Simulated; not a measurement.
# CeRu$_{2}$: settings compared

Input:

```yaml
crystal:
  lattice:
    - [0.0, 3.858357, 3.858357]
    - [3.858357, 0.0, 3.858357]
    - [3.858357, 3.858357, 0.0]
  atoms:
    - { symbol: Ru, position: [0.625, 0.625, 0.625] }
    - { symbol: Ru, position: [0.125, 0.625, 0.625] }
    - { symbol: Ru, position: [0.625, 0.625, 0.125] }
    - { symbol: Ru, position: [0.625, 0.125, 0.625] }
    - { symbol: Ce, position: [0.0, 0.0, 0.0] }
    - { symbol: Ce, position: [0.25, 0.25, 0.25] }
  symmetry: { tolerance: 0.0003 }
kpoints:
  mp_grid: { grid: [4, 4, 4], shift: [0, 0, 0] }
magnetization:
  spin_polarized: false
scf:
  occupations: { method: cold, width: 0.0385 }
hamiltonian:
  pseudopotentials: { kind: paw }
  xc: r2scan
  hubbard:
    projectors: all-electron-ortho-atomic
    sites:
      - { species: Ce, l: f, u_eff: 5.61 }
      - { species: Ru, l: d, u_eff: 0.59 }
basis:
  ecutwfc: 500
output:
  forces: true
  stress: true
  eigenvalues: true
  write_density: true
  write_potential: true
  elf: true
  volumetric_format: npy
```

Launch command:

```bash
dft run input.yaml --threads 1 --pin off --max-ram 2560MiB --backend cpu --events-out ev --progress --plain --runs-dir out
```

Origin of the cell: a known structure type with other elements, at an estimated volume, so it need not be a known compound.

Output of this run (shortened):

```
Ru: projections on atomic orbitals take those of the free atom [Ar 3d10] 4s2 4p6 4d7 5s1, of charge +0.00 (hamiltonian.pseudopotentials.projection_atoms); the dataset's partial waves leave at […]
Ce: projections on atomic orbitals take those of the free atom [Kr 4d10] 4f1 5s2 5p6 5d1 6s2, of charge +0.00 (hamiltonian.pseudopotentials.projection_atoms); the dataset's partial waves leav […]
band count auto-derived: 63, from the close of a first SCF at 53 (N_el = 88.0; filled up to band 44; 53 by the electrons, moments and atoms)
Pseudopotentials: kind: paw
Pseudopotential: Ru, paw, valence charge 16, recommended cutoff 500 eV (meta_gga), Ru.paw
Pseudopotential: Ce, paw, valence charge 12, recommended cutoff 500 eV (meta_gga), Ce.paw
Functional definition: r2SCAN
  exchange = r2scan_x(k0 = k0, k1 = k1, a1 = a1)
  correlation = r2scan_c
Crystal: 6 atoms, lattice volume = 114.878 Å³
Basis set: ecut = 500 eV, 2891 PW (Γ), exchange–correlation on 160×160×160 points (64 copies of the dense FFT grid, shifted against one another)
[… 10 lines left out …]
Initial density: superposition of atomic densities (chi_scale 0.1, normalization cell, long waves kept (reshape's long-wave potential 0.00 eV rms))
Functional: x = r2scan, c = r2scan; τ floored in thin density (d = 2e-4 eV/Å³)
SCF iter   1: F=—  HF=-36751.153410 eV  Δρ=2.33e-1  dr2=5.68e1  dr2_τ=1.56e0
SCF iter   2: F=—  HF=-36738.008227 eV  S|Δr|=    0.00e0  Δρ=1.03e-1  dr2=9.85e0  dr2_τ=1.88e0  defer=16
SCF iter   3: F=—  HF=-36736.829771 eV  S|Δr|=    0.00e0  Δρ=6.17e-2  dr2=9.53e0  dr2_τ=7.41e-1  defer=26
SCF iter   4: F=—  HF=-36736.629045 eV  S|Δr|=    0.00e0  Δρ=3.43e-2  dr2=1.20e0  dr2_τ=7.84e-2  defer=28
SCF iter   5: F=—  HF=-36737.323366 eV  S|Δr|=    0.00e0  Δρ=1.25e-1  dr2=2.57e1  dr2_τ=1.90e-1  defer=31  recentre
[… 7 lines left out …]
SCF iter  13: F=—  HF=-36736.637105 eV  S|Δr|=    0.00e0  Δρ=4.49e-4  dr2=3.73e-4  dr2_τ=4.02e-6  defer=13
SCF iter  14: F=—  HF=-36736.637090 eV  S|Δr|=    0.00e0  Δρ=2.44e-4  dr2=1.04e-4  dr2_τ=1.01e-6  defer=10
SCF iter  15: F=—  HF=-36736.637082 eV  S|Δr|=    0.00e0  Δρ=1.90e-5  dr2=6.23e-7  dr2_τ=8.53e-8  defer=9
SCF iter  16: F=—  HF=-36736.637082 eV  S|Δr|=    0.00e0  Δρ=1.05e-5  dr2=1.11e-7  dr2_τ=1.40e-8  defer=8
SCF iter  17: F=-36736.637082 eV  HF=-36736.637082 eV  S|Δr|=    0.00e0  Δρ=4.09e-6  dr2=1.35e-8  dr2_τ=3.81e-10
SCF 2 converged in 2 iterations: F = -36736.637082 eV  dr2 = 8.06e-8
SCF converged after 19 iterations (17 of them on 53 bands)
Stability not checked: this state was not tested for a lower state beside it, because cold or Methfessel-Paxton smearing, or corrected tetrahedra, fill the levels in a way that the test cannot read (fill_not_monotonic; […]
Free energy (F): -36736.637082 eV
Harris-Foulkes:  -36736.637082 eV  (|F-HF|=7.75e-8)
Internal energy: -36736.635128 eV  (E = F + TS)
E sigma→0 (E₀):  -36736.636431 eV
Entropy (-TS):   -0.001954 eV (-0.326 meV/atom)
Fermi energy:    18.349533 eV
--- Per-component energies (eV) ---
  E_band       = -503.460938
  E_kinetic    = 2831.356529
  E_local      = -7450.055321  (includes V_loc(G=0)·N_el)
  E_nonlocal   = 1224.053375
  E_hartree    = 2616.417971
  E_xc         = -1189.974423
  E_vxc        = -1643.847634  (∫ρ·V_xc dr)
  E_hubbard    = 5.698905  (on-site DFT+U / exact-exchange correction)
  E_vhub       = -0.698961  (the Hubbard potential's part of the band-sum identity)
  E_paw        = -24885.445174  (= ΣΔE_a)
  E_vpaw       = -803.787331  (= ΣTr[D̂ρ^β])
  E_aug_tail   = 0.000382  (compensation charges beyond the density's cutoff)
  E_vtau       = 106.697974  (kinetic-family band-sum trace: ∫τ·v_τ [+ j·A + Jᵃ·Aᵃ] dr)
  E_ewald      = -9887.608303
  E_core_change = -1.079069  (= ΣΔE_core)
  E_smearing   = -0.001954  (= −TS)
[… 4 lines left out …]
  atom   3  Ru     0.000000    -0.000000     0.000000
  atom   4  Ru     0.000000     0.000000    -0.000000
  atom   5  Ce     0.000000     0.000000     0.000000
  atom   6  Ce    -0.000000     0.000000    -0.000000
  max |Σ_I F_I| component: 0.0 eV/Å
--- Stress (GPa, compression-positive) ---
      -11.158390       0.000000       0.000000
       -0.000000     -11.158390      -0.000000
       -0.000000       0.000000     -11.158390
  P = ⅓ Tr σ = -11.1584 GPa (-111.584 kbar)
Occupation matrices written to <dir>
```

The same input was run again with these changes:

1. `scf.occupations.method` cold → gaussian; `scf.occupations.width` 0.0385 → 0.005
2. `basis.ecutwfc` 500 → "29.4 Ry"
3. `hamiltonian.xc` r2scan → pbesol; `basis.ecutwfc` 500 → "25.7 Ry"
4. `crystal.atoms[0].symbol` Ru → Xx; `scf.max_iter` default → 60

| run | end | SCF iterations | P (GPa) | max force component (eV/Å) | moment (μB) | ΔE(σ→0) (meV/atom) |
| --- | --- | --- | --- | --- | --- | --- |
| base | converged | 19 | -11.16 | 0.000 | – | 0 |
| 1 | converged | 18 | -11.18 | 0.000 | – | 0.10 |
| 2 | converged | 17 | -11.15 | 0.000 | – | 3.97 |
| 3 | converged | 17 | -14.57 | 0.000 | – | – |
| 4 | input refused | 0 | – | – | – | – |

Energies are compared only where functional, datasets, charge and starting cell are the same.

Not properties of the system: run 3 (too coarse or loose: `basis.ecutwfc` = "25.7 Ry").

Caveats of the base run: no spin polarisation, so a magnetic state may lie lower; no spin-orbit coupling, though heavy elements are present; the k mesh is coarse if the cell is a metal.

Run 2: the cutoff lies below the datasets' advice.
Run 3: the cutoff lies below the datasets' advice.

The base run took 18 s on 1 thread of AMD EPYC 9R14 (Zen 4), on a shared host, peak memory 0.8 GiB, from the program's own first density.
